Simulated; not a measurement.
**Property card for GdO**

GdO:
```
CELL_PARAMETERS angstrom
      0.00000     2.67989     2.67989
      2.67989     0.00000     2.67989
      2.67989     2.67989     0.00000
ATOMIC_POSITIONS crystal
  Gd 0.00000 0.00000 0.00000
  O  0.75000 0.75000 0.75000
```
Starting moments (μB, in the order of the atoms Gd O): 7.8 0.1.

Space group F-43m (No. 216), zinc blende; conventional cell a = 5.3598 Å, b = 5.3598 Å, c = 5.3598 Å, α = 90.00°, β = 90.00°, γ = 90.00°.

Method: DFT-r²SCAN with PAW potentials. Structure relaxed to zero pressure with the same functional. Other levels are named where they apply.

### Cell and energy

| Property | Result |
|---|---|
| Volume per atom | 19.25 Å³ |
| Density | 7.47 g/cm³ |
| Formation energy from the elements (no fitted shifts) | -2871 meV/atom |

### Electronic structure

| Quantity | Value |
|---|---|
| Electronic character | metallic (no gap) |
| Density of states at the Fermi level | 0.40 states/eV per atom (mean over ±0.08 eV) |

### Magnetism

| Property | Value |
|---|---|
| Magnetic order | ferromagnetic |
| Net moment | 3.97 μB per atom |

### Mechanics

| Property | Result |
|---|---|
| Bulk modulus (Birch–Murnaghan fit) | 109 GPa |
| Pressure derivative B′ | 4.0 |

The workflow started from an entry of the Crystallography Open Database (COD). Whether it is the stable phase at ambient conditions was not checked. The cell was relaxed with r²SCAN under the symmetry of its start; its stability against distortions is not shown here. Spin order of the final state: ferromagnetic, the only order run, not a proven ground state. The cell computed holds one magnetic atom, so no antiferromagnetic order was within reach. The 4f shell is in the valence, and the state reached may lie above the lowest one. Other orbital occupations within this spin state were not tried. No Hubbard U is applied. The compound may be a true metal, but semilocal functionals without U, or a wrong spin order, can also close a gap. The references are the lowest solids computed at this level, not always the standard phases (solids in place of the gases). Scalar-relativistic: spin–orbit coupling is off unless named, which matters more the heavier the elements.

Potentials: the later of the program's two PAW sets.
